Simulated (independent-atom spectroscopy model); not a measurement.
Calculated for a thin film: kinematic factor at the mean atomic weight, Rutherford cross section in the laboratory frame with L'Ecuyer screening, area = atoms × cross section. Energy loss, isotope splitting and nuclear resonances are left out, resolution is ideal, and atoms about as light as the ion give no peak. Conditions: 0.3 MeV ¹H ions, scattering angle 170°.

**Question.** Which composition gives this spectrum?

```csv
energy (keV),relative intensity
258.7,3.4
288.9,41.8
293.4,100.0
```

In this model the signal per atom, relative to the largest, is 0.0340 for the peak at 258.7, 0.418 for the peak at 288.9, 1.00 for the peak at 293.4.

A. Hf₂Al₃Pd
B. Hf₆Al₁₆Pd₇
C. Hf₂AlPd
D. HfAlPd

**Answer.** D. Assignments: 258.7 Al, 288.9 Pd, 293.4 Hf. Intensity over signal per atom gives Al 3.4/0.0340 ≈ 100, Pd 41.8/0.418 ≈ 100, Hf 100.0/1.00 ≈ 100, in the ratio 1 : 1 : 1.
